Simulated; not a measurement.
In3Ru (P4_2/mnm), relaxed with PBE (plane waves, PAW): a = b = 7.0879 Å, c = 7.3645 Å, α = β = γ = 90.00°.

```
Item            Result
--------------  ------
gap (eV)          0.24
ΔH_f (eV/atom)   -0.14
```

**Question.** The same phase is relaxed and computed with r²SCAN in the same code. What are the cell and these values now?

**Answer.** a = b = 7.0220 Å, c = 7.2982 Å, α = β = γ = 90.00°.

- gap (eV): 0.38
- ΔH_f (eV/atom): -0.24

Standing as an ambient phase not checked: In3Ru, P4_2/mnm (In on 8j, In on 4c, Ru on 4f). All cells were relaxed under the symmetry of their starts (and spin orders); stability against distortions was not tested throughout. Rows with no word on spin ran without spin polarisation. Spin–orbit coupling is left out wherever it is not named.

Potentials: the later of the program's two PAW sets.

The program is a plane-wave DFT code.

Formation energies count from the lowest solids of the elements computed at the same level, not from gases.
